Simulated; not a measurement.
A run. Input:

Input:
```yaml
crystal:
  lattice:
    - [1.4531880042, 0.8389984854, 4.8070421408]
    - [-1.4531880042, 0.8389984854, 4.8070421408]
    - [0.0, -1.6779969709, 4.8070421408]
  atoms:
    - { symbol: Ga, position: [0.0, 0.0, 0.0] }
    - { symbol: Li, position: [0.5, 0.5, 0.5] }
    - { symbol: O, position: [0.2588427771, 0.2588427771, 0.2588427771] }
    - { symbol: O, position: [0.7411572229, 0.7411572229, 0.7411572229] }
kpoints:
  mp_grid: { grid: [8, 8, 8] }
hamiltonian:
  xc: hse06
  pseudopotentials: { kind: paw }
scf:
  occupations: { method: fixed }
checkpoint: { read: static.run }
output: { bader: true, populations: true }
```

Output (shortened):

```
WARN checkpoint.read: basis.xc_grid differs: saved 2, current 1 (points along each axis for each point of the dense box …
WARN checkpoint.read: where the exact-exchange loop starts from the saved orbitals it accepts no state on its first cycle, because this run solves another …
basis.fft_grid_basis auto: the FFT boxes are laid along the combinations [[1, 0, -1], [0, 1, -1], [0, 0, 1]] of the cell's own vectors, 2.906, 2.906 and 5.091 …
Pseudopotential: Ga, paw, valence charge 13
Pseudopotential: Li, paw, valence charge 3
Pseudopotential: O, paw, valence charge 6
Functional definition: HSE06
davidson cushion auto → on  (no smearing: the cushion is to keep the highest requested band from converging to the state above it …
Crystal: 4 atoms, lattice volume = 35.165 Å³
Basis set: ecut = 420 eV, 677 PW (Γ), FFT grids on a1−a3, a2−a3, a3
Bands: 18, of which v1, the nominal top of the filled ones, is band 14 counted from 1 (13 counted from 0)
Symmetry: 12 space group operations
Space group: R-3m (ITA 166), of the structure as read, at distance tolerance 3.3e-5 Å
k-points: 65 of 512
Exchange kernel: α = 0.2500, screened, ω = 0.2079 Å⁻¹, Wigner–Seitz truncation, v(0) = 1046.6919 eV·Å³, q-mesh 8×8×8, nearest image of the exchange supercell L …
Frozen-core exchange: fock
iter 1 solved again at ethr=3.08e-9 eV; its pass at ethr=1.00e-1 eV (dr2=8.61e-7 eV) is discarded
SCF iter   1: F=—  HF=-5125.754184 eV  |F-HF|=—  |Δ(HF+E_count)|=         —  Δρ=9.62e-5  dr2=2.60e-6  ethr=3.08e-9  ⟨swp⟩=4.0  Hψ=5398  notcnv=0
preconditioner: auto → none
SCF iter   2: F=—  HF=-5125.754183 eV  |F-HF|=—  |Δ(HF+E_count)|=   7.11e-7  Δρ=3.55e-5  dr2=3.64e-6  ethr=3.08e-9  ⟨swp⟩=4.0  Hψ=3526  notcnv=0
SCF iter   3: F=—  HF=-5125.754227 eV  |F-HF|=—  |Δ(HF+E_count)|=   4.42e-5  Δρ=8.74e-5  dr2=2.04e-6  ethr=9.58e-10  ⟨swp⟩=4.0  Hψ=3999  notcnv=0
iter 4 solved again at ethr=5.86e-12 eV; its pass at ethr=9.58e-10 eV (dr2=1.64e-9 eV) is discarded
SCF iter   4: F=-5125.754226 eV  HF=-5125.754226 eV  |F-HF|=9.00e-10  |Δ(HF+E_count)|=   6.84e-7  Δρ=3.39e-6  dr2=2.49e-8  ethr=5.86e-12  ⟨swp⟩=3.6  Hψ=6766  notcnv=0
SCF 1 converged in 4 iterations: F = -5125.754226 eV  dr2 = 2.49e-8
hybrid outer 1: dexx = +3.030e-9 eV, tail = 4.24e-8 eV
Crystal: 4 atoms, lattice volume = 35.165 Å³
Exchange kernel: α = 0.2500, screened, ω = 0.2079 Å⁻¹, Wigner–Seitz truncation, v(0) = 1046.6919 eV·Å³, q-mesh 8×8×8, nearest image of the exchange supercell L …
Frozen-core exchange: fock
SCF iter   1: F=—  HF=-5125.754227 eV  |F-HF|=—  |Δ(HF+E_count)|=         —  Δρ=9.61e-6  dr2=1.47e-8  ethr=3.57e-9  ⟨swp⟩=2.0  Hψ=2600  notcnv=0
preconditioner: auto → none
iter 2 solved again at ethr=4.68e-12 eV; its pass at ethr=5.10e-11 eV (dr2=1.31e-9 eV) is discarded
SCF iter   2: F=-5125.754227 eV  HF=-5125.754227 eV  |F-HF|=7.29e-10  |Δ(HF+E_count)|=   5.34e-9  Δρ=3.15e-6  dr2=1.62e-9  ethr=4.68e-12  ⟨swp⟩=3.0  Hψ=5278  notcnv=0
SCF 2 converged in 2 iterations: F = -5125.754227 eV  dr2 = 1.62e-9
hybrid outer 2: dexx = +1.878e-9 eV, tail = 3.72e-9 eV, Δε = 9.00e-5 eV (about 3.22e-5 eV left of the loop's levels)
hybrid SCF converged: 2 outer / 6 inner (+0 warm-up), last move |dexx| = 1.88e-9 eV, tail = 3.72e-9 eV
Stability not checked (fock_operator)
Free energy (F): -5125.754227 eV
Frozen-core exchange: fock
Harris-Foulkes:  -5125.754227 eV  (|F-HF|=7.29e-10)
Internal energy: -5125.754227 eV  (E = F + TS)
E sigma→0 (E₀):  -5125.754227 eV
Fermi energy:    6.274622 eV
--- Per-component energies (eV) ---
  E_band       = -158.575653
  E_kinetic    = 494.178255
  E_local      = -2729.200917  (includes V_loc(G=0)·N_el)
  E_nonlocal   = 495.838654
  E_hartree    = 1214.204249
  E_xc         = -182.918816
  E_vxc        = -208.235742  (∫ρ·V_xc dr)
  E_exx        = -99.353285  (= α·E_x^exact, valence–valence)
  E_paw        = -2284.482594  (= ΣΔE_a)
  E_vpaw       = -440.862178  (= ΣTr[D̂ρ^β])
  E_aug_tail   = 0.004692  (compensation charges beyond the density's cutoff)
  E_ewald      = -2034.083392
  E_core_change = 0.058926  (= ΣΔE_core)
  E_smearing   =  0.000000  (= −TS)
  E_closure    =  0.000000  (closes the sum)
  Σ components = -5125.754227   (vs F -5125.754227, Δ=0.00e0)
  [band-id]    e_kinetic+e_local+e_nonlocal+2·e_hartree+e_vxc+2·e_exx+e_vpaw+e_augmentation_tail = -158.575307   (vs E_band -158.575653, Δ=3.47e-4)
--- Band table (eV; the first three rows and the last of 65) ---
  k-point 0: bands = ["-39.0050", "-13.7142", "-11.7103", "-8.1590", "-8.1590", "-8.0314", "-7.8279", "-7.8279", "1.1654", "5.9097", "5.9097", "6.0376", "6.0918", "6.0918", "12.2384", "15.1109"]
  k-point 1: bands = ["-39.0011", "-13.5177", "-11.7453", "-8.1248", "-8.0514", "-7.9964", "-7.8288", "-7.8041", "1.2584", "4.7872", "5.4434", "5.5358", "6.0712", "6.1462", "13.1165", "16.0294"]
  k-point 2: bands = ["-38.9917", "-12.9996", "-11.8225", "-8.0653", "-8.0096", "-7.8988", "-7.8048", "-7.5323", "1.3800", "2.9395", "4.2144", "4.9069", "5.8875", "6.0420", "14.7018", "17.4561"]
  k-point 64: bands = ["-39.0050", "-13.5915", "-11.9250", "-8.1584", "-8.1584", "-8.0076", "-7.8279", "-7.8279", "2.2074", "4.4261", "5.8244", "5.8244", "6.1612", "6.1612", "13.3850", "15.5327"]
  guard bands above this table: 2 of the run's 18 bands. The solve was not asked for them (output.publish_guard_bands: true or output.eigenvalues …
--- Löwdin populations: 4 sites ---
  site symbol       q [e]
     0     Ga     12.0137
     1     Li      2.1951
     2      O      6.8331
     3      O      6.8331
  spilling = 0.004462 (of n_electrons = 28.000000)
--- Bader charges: 4 sites ---
  site symbol  charge [e]  shift [e]
     0     Ga      1.9731     0.0123
     1     Li      0.9019     0.0007
     2      O     -1.4375     0.0065
     3      O     -1.4375     0.0065
  shift: an alarm, by how much a part of what the PAW files miss would move the charge. Where it is large, compare
  with a run on PAW files of another source; a small one proves nothing
  estimated error of the sums over rays = 4.7e-4 e
```

Cost: around 2.3 core-minutes (rough) on shared cores.

A made-up cell: these elements were put on the sites of a structure type; the Crystallography Open Database copy checked does not list it. COD files the formula under space group No. 33, so this cell is another polymorph or a model. Its standing as an ambient phase is unchecked. The cell was relaxed with HSE06 under the symmetry of its start; whether a distortion lowers the energy is not shown. Spin–orbit coupling is left out wherever it is not named.

Potentials: the later of the program's two PAW sets.

The program is a plane-wave DFT code.
